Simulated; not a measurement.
The relaxed structure here is a generated cell of ZnS: the first start was made by placing the elements on the sites of a structure type, and the end was not matched to a known phase here, so it may be hypothetical. Known forms of ZnS include space group No. 186, 216.

A relaxed structure of ZnS. Space group P4/nmm (No. 129). Calculation: r2SCAN (plane waves to 500 eV, PAW, scalar-relativistic).

```cif
data_S2Zn2
_chemical_formula_sum 'S2 Zn2'
_space_group_name_H-M_alt 'P 1'
_space_group_IT_number 1
_cell_length_a 3.43151
_cell_length_b 3.43151
_cell_length_c 6.00714
_cell_angle_alpha 90.000
_cell_angle_beta 90.000
_cell_angle_gamma 90.000
loop_
_space_group_symop_operation_xyz
  'x, y, z'
loop_
_atom_site_label
_atom_site_type_symbol
_atom_site_fract_x
_atom_site_fract_y
_atom_site_fract_z
_atom_site_occupancy
S1 S 0.50000 0.00000 0.48030 1
S2 S 0.00000 0.50000 0.51970 1
Zn1 Zn 0.50000 0.00000 0.07924 1
Zn2 Zn 0.00000 0.50000 0.92076 1
```

```json
{
 "volume_per_atom": "17.68 Å³",
 "band_gap": "zero (metallic)",
 "Density of states at the Fermi level": "about 0.23 states/eV/atom (0.05 eV Fermi–Dirac broadening, 14×14×8 k-mesh)",
 "shortest_distances": "S–Zn 2.41 Å; S–S 2.44 Å; Zn–Zn 2.61 Å",
 "k-mesh": "14×14×8"
}
```

Band energies at high-symmetry points (eV from the Fermi level; labels of this space group; no spin-orbit coupling), from −5 eV up to 2.7 eV:

| point | energies |
|---|---|
| Γ | -0.60 |
| X | -4.54 -4.54 -3.48 -3.48 -2.79 -2.79 -1.05 -1.05 |
| M | -3.56 -3.56 -0.35 -0.35 0.58 0.58 |
| Z | -3.50 -2.05 1.85 |
| R | -2.78 -2.78 -1.65 -1.65 -0.90 -0.90 |
| A | -3.61 -3.61 -1.07 -1.07 1.78 1.78 |

No spin polarisation in the result.

The run could not lose the symmetry of its start, so the end can be a saddle point.

It was reached from a disturbed copy of a P4/mmm (No. 123) cell, against which it lies -0.07 eV/atom.
